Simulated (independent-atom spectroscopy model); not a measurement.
Simulated: specular X-ray reflectivity by Parratt recursion with Névot-Croce roughness and Henke factors; no beam divergence or background; θ is the grazing angle of incidence, not 2θ. Photon energy 8047.8 eV (λ = 1.5406 Å).

Q: A film of Nb lies on Al₂O₃ (density 3.95 g/cm³, roughness 0.12 nm). What thickness, density and surface roughness give this curve?

```tsv
θ (°)	log₁₀ R
0.1	-0.02
0.15	-0.02
0.2	-0.04
0.25	-0.05
0.3	-0.10
0.35	-0.22
0.4	-0.52
0.45	-1.15
0.5	-1.98
0.55	-1.77
0.6	-1.70
0.65	-1.90
0.7	-2.33
0.75	-3.03
0.8	-3.01
0.85	-2.69
0.9	-2.64
0.95	-2.81
1	-3.21
1.05	-4.02
1.1	-4.07
1.15	-3.53
1.2	-3.38
1.25	-3.46
1.3	-3.77
1.35	-4.46
1.4	-5.85
1.45	-4.37
1.5	-4.05
1.55	-4.02
1.6	-4.20
1.65	-4.63
1.7	-5.45
1.75	-5.16
1.8	-4.69
1.85	-4.55
1.9	-4.61
1.95	-4.84
2	-5.21
2.05	-5.41
```

A: The curve was made with thickness 13.2 nm, density 7.29 g/cm³ and roughness 0.71 nm. In a fit the fringe spacing fixes the thickness, the fringe contrast, and the critical angle where the film's is the higher one, the density, and the decay at high angle the roughness. Three successive clear minima on this grid, from 1.1° to 1.7°, give λ/(2Δsin θ) ≈ 15 nm without a refraction correction.
